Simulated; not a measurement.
The following input was run with an electronic-structure code.

```yaml
crystal:
  lattice:
    - [2.2096639918, 1.2757501005, 7.8636683329]
    - [-2.2096639918, 1.2757501005, 7.8636683329]
    - [0.0, -2.5515002008, 7.8636683329]
  atoms:
    - { symbol: Sc, position: [0.0, 0.0, 0.0] }
    - { symbol: Tl, position: [0.5, 0.5, 0.5] }
    - { symbol: Te, position: [0.7403241123, 0.7403241123, 0.7403241123] }
    - { symbol: Te, position: [0.2596758877, 0.2596758877, 0.2596758877] }
basis:
  ecutwfc: 500
kpoints:
  mp_grid: { grid: [12, 12, 12] }
hamiltonian:
  xc: r2scan
scf:
  occupations: { method: gaussian, width: 0.1 }
output:
  forces: true
  stress: true
  eigenvalues: true
```

It can be run as
```bash
dft run input.yaml --threads 1 --pin off --backend cpu --events-out ev --progress --plain --runs-dir out  # memory cap (--max-ram) not shown
```

Method: DFT r2SCAN, scalar-relativistic, plane waves, PAW.

Part of what the program printed, abridged:

```
Pseudopotentials: kind: paw
Pseudopotential: Sc, paw, valence charge 11, recommended cutoff 500 eV (meta_gga)
Pseudopotential: Tl, paw, valence charge 13, recommended cutoff 500 eV (meta_gga)
Pseudopotential: Te, paw, valence charge 16, recommended cutoff 500 eV (meta_gga)
Functional definition: r2SCAN
Crystal: 4 atoms, lattice volume = 133.005 Å³
Basis set: ecut = 500 eV, 3305 PW (Γ), FFT grids on a1−a3, a2−a3, a3, exchange–correlation on 144×144×256 points (64 copies of the dense FFT grid, shifted against one another)
Bands: 34, of which v1, the nominal top of the filled ones, is band 28 counted from 1 (27 counted from 0)
Symmetry: 12 space group operations
Space group: R-3m (ITA 166), of the structure as read, at distance tolerance 5.1e-5 Å
k-points: 189 of 1728
Initial density: superposition of atomic densities (neutral atoms: chi_scale 0, normalization atom), corrected by the library's trained network
Initial wavefunctions: pseudopotential atomic-orbital guess
Functional: x = r2scan, c = r2scan; τ floored in thin density (d = 2e-4 eV/Å³)
SCF iter   1: F=—  HF=-27592.998976 eV  |F-HF|=—  |Δ(HF+E_count)|=         —  Δρ=9.68e-3  dr2=2.67e-1  dr2_τ=9.57e-3  ethr=1.77e-3  ⟨swp⟩=6.0  Hψ=27227  notcnv=0
SCF iter   2: F=—  HF=-27592.975795 eV  |F-HF|=—  |Δ(HF+E_count)|=   2.32e-2  Δρ=2.66e-3  dr2=1.48e-2  dr2_τ=4.04e-3  ethr=4.76e-4  ⟨swp⟩=3.8  Hψ=14137  notcnv=0  defer=198
SCF iter   3: F=—  HF=-27592.976111 eV  |F-HF|=—  |Δ(HF+E_count)|=   3.16e-4  Δρ=1.28e-3  dr2=2.02e-3  dr2_τ=1.11e-4  ethr=2.64e-5  ⟨swp⟩=2.0  Hψ=8273  notcnv=0  defer=9
automatic band count: iteration 3 solves 33 bands in place of 34: the levels show a gap, and the empty bands left out lie too high to hold charge; the band table lists the bands solved (type scf.n_extra_bands for more)
SCF iter   4: F=—  HF=-27592.976706 eV  |F-HF|=—  |Δ(HF+E_count)|=   5.95e-4  Δρ=3.71e-4  dr2=1.83e-4  dr2_τ=1.85e-5  ethr=3.60e-6  ⟨swp⟩=6.6  Hψ=18883  notcnv=0  defer=94
automatic band count: iteration 4 solves 34 bands in place of 33: the levels no longer show a gap clear of their residuals, so the SCF keeps every band
SCF iter   5: F=—  HF=-27592.976786 eV  |F-HF|=—  |Δ(HF+E_count)|=   7.98e-5  Δρ=7.11e-5  dr2=8.10e-6  dr2_τ=3.42e-7  ethr=3.26e-7  ⟨swp⟩=2.0  Hψ=11151  notcnv=0  defer=95
SCF iter   6: F=—  HF=-27592.976752 eV  |F-HF|=—  |Δ(HF+E_count)|=   3.36e-5  Δρ=1.36e-5  dr2=2.61e-7  dr2_τ=2.92e-8  ethr=1.45e-8  ⟨swp⟩=2.5  Hψ=10428  notcnv=0  defer=95
SCF iter   7: F=-27592.976752 eV  HF=-27592.976752 eV  |F-HF|=1.45e-8  |Δ(HF+E_count)|=   1.14e-7  Δρ=5.35e-6  dr2=6.75e-8  dr2_τ=8.70e-10  ethr=1.79e-10  ⟨swp⟩=10.0  Hψ=29040  notcnv=0
SCF 1 converged in 7 iterations: F = -27592.976752 eV  dr2 = 6.75e-8
SCF converged after 7 iterations
Free energy (F): -27592.976752 eV
Harris-Foulkes:  -27592.976752 eV  (|F-HF|=1.45e-8)
Internal energy: -27592.976537 eV  (E = F + TS)
E sigma→0 (E₀):  -27592.976645 eV
Entropy (-TS):   -0.000216 eV (-0.054 meV/atom)
Fermi energy:    8.426025 eV
--- Per-component energies (eV) ---
  E_band       = -790.764975
  E_kinetic    = 950.986565
  E_local      = -4572.289747  (includes V_loc(G=0)·N_el)
  E_nonlocal   = -222.256514
  E_hartree    = 2360.710849
  E_xc         = -549.881863
  E_vxc        = -521.907586  (∫ρ·V_xc dr)
  E_paw        = -20526.971477  (= ΣΔE_a)
  E_vpaw       = -1181.577581  (= ΣTr[D̂ρ^β])
  E_aug_tail   = -0.000051  (compensation charges beyond the density's cutoff)
  E_vtau       = 34.859000  (kinetic-family band-sum trace: ∫τ·v_τ [+ j·A + Jᵃ·Aᵃ] dr)
  E_ewald      = -5034.645279
  E_core_change = 1.370980  (= ΣΔE_core)
  E_smearing   = -0.000216  (= −TS)
--- Forces (eV/Å), atoms counted from 1 ---
  atom   1  Sc     0.00000000     0.00000000     0.00000000
  atom   2  Tl     0.00000000     0.00000000     0.00000000
  atom   3  Te     0.00000000     0.00000000    -0.93956855
  atom   4  Te     0.00000000     0.00000000     0.93956855
--- Stress (GPa, compression-positive) ---
       -3.063546       0.000000       0.000000
        0.000000      -3.063546       0.000000
        0.000000       0.000000      -1.963072
  P = ⅓ Tr σ = -2.6967 GPa (-26.967 kbar)
--- Band table (eV; the first three rows and the last of 189) ---
  k-point 0: bands = ["-45.1499", "-29.2517", "-29.2517", "-29.2514", "-29.2514", "-29.2434", "-29.2432", "-29.2399", "-29.2399", "-29.2394", "-29.2394", "-22.7250", "-22.7179", "-22.7179", "-4.0035", "-3.7273", "-3.7273", "-3.6791", "-3.6791", "-3.6748", "-3.1687", "1.3933", "5.9314", "5.9314", "6.1503", "6.3971", "7.0752", "7.0752", "8.9221", "8.9221", "9.1952", "10.3574", "10.3574", "10.9289"]
  k-point 1: bands = ["-45.1499", "-29.2517", "-29.2517", "-29.2514", "-29.2513", "-29.2434", "-29.2431", "-29.2399", "-29.2398", "-29.2394", "-29.2393", "-22.7247", "-22.7189", "-22.7181", "-3.9630", "-3.7506", "-3.7235", "-3.6911", "-3.6795", "-3.6678", "-3.1165", "1.4477", "5.5880", "5.8932", "5.9206", "6.5688", "6.9719", "7.1157", "8.9356", "9.0152", "9.3363", "9.8935", "10.2293", "11.3013"]
  k-point 2: bands = ["-45.1498", "-29.2518", "-29.2518", "-29.2513", "-29.2512", "-29.2433", "-29.2430", "-29.2399", "-29.2397", "-29.2394", "-29.2391", "-22.7241", "-22.7214", "-22.7187", "-3.8869", "-3.7854", "-3.7140", "-3.7002", "-3.6794", "-3.6350", "-2.9992", "1.5933", "5.0501", "5.3887", "5.8863", "6.6296", "6.7399", "6.9890", "8.8912", "9.2094", "9.4179", "9.8939", "9.9972", "11.1322"]
  k-point 188: bands = ["-45.1499", "-29.2517", "-29.2517", "-29.2514", "-29.2514", "-29.2434", "-29.2432", "-29.2399", "-29.2399", "-29.2394", "-29.2394", "-22.7250", "-22.7179", "-22.7179", "-3.7325", "-3.7272", "-3.7272", "-3.7261", "-3.6791", "-3.6791", "-3.4867", "2.0200", "4.1961", "5.8726", "5.8726", "7.1995", "7.1995", "8.4316", "8.9053", "8.9053", "9.1278", "10.0833", "10.0833", "10.8886"]
```

The calculation finished and met its thresholds.

Spin–orbit coupling is left out, which can shift energies with elements as heavy as these.

Cost: the r2SCAN single point behind this (4 atoms in its input) took 84 s (wall time) on one thread (processor not recorded). The program was a development build.
